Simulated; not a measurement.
YOF:
```cif
data_F6O6Y6
_chemical_formula_sum 'Y6 O6 F6'
_space_group_name_H-M_alt 'R-3m :H'
_space_group_IT_number 166
_space_group_name_Hall '-R 3 2"'
_cell_length_a 3.73770
_cell_length_b 3.73770
_cell_length_c 18.57316
_cell_angle_alpha 90.000
_cell_angle_beta 90.000
_cell_angle_gamma 120.000
loop_
_atom_site_label
_atom_site_type_symbol
_atom_site_symmetry_multiplicity
_atom_site_Wyckoff_symbol
_atom_site_fract_x
_atom_site_fract_y
_atom_site_fract_z
_atom_site_occupancy
Y1 Y 6 c 0.00000 0.00000 0.25820 1
O1 O 6 c 0.00000 0.00000 0.37881 1
F1 F 6 c 0.00000 0.00000 0.13043 1
```
(The calculation used a cell of 6 atoms; values per cell refer to that cell.)

Relaxed with LDA.

### Question
Decompose the optical modes at the zone centre into irreducible representations, and say which are infrared and Raman allowed.

### Answer
Point group -3m: Γ_opt = 3A1g + 2A2u + 3Eg + 2Eu. Infrared: A2u, Eu. Raman: A1g, Eg.

### Question
Assign frequencies (DFPT, LDA (plane waves, PAW); without the LO–TO term).

### Answer
Eg 140, Eu 242, A1g 250, A2u 263, Eg 316, A1g 364, Eu 431, Eg 478, A1g 481, A2u 492 cm⁻¹.

The first step of the workflow began from a Materials Project structure, measured or hypothetical; the Crystallography Open Database files this formula in space group No. 166, but the cells were not matched. Whether it is the stable phase at ambient conditions was not checked. Symmetry was held in the LDA relaxation; whether a distortion lowers the energy is not shown. No spin polarisation was allowed.

Potentials: the earlier of the program's two PAW sets. The files were generated under PBE; for other functionals the program regenerates the frozen cores, and for LDA and PBEsol the local potential too.
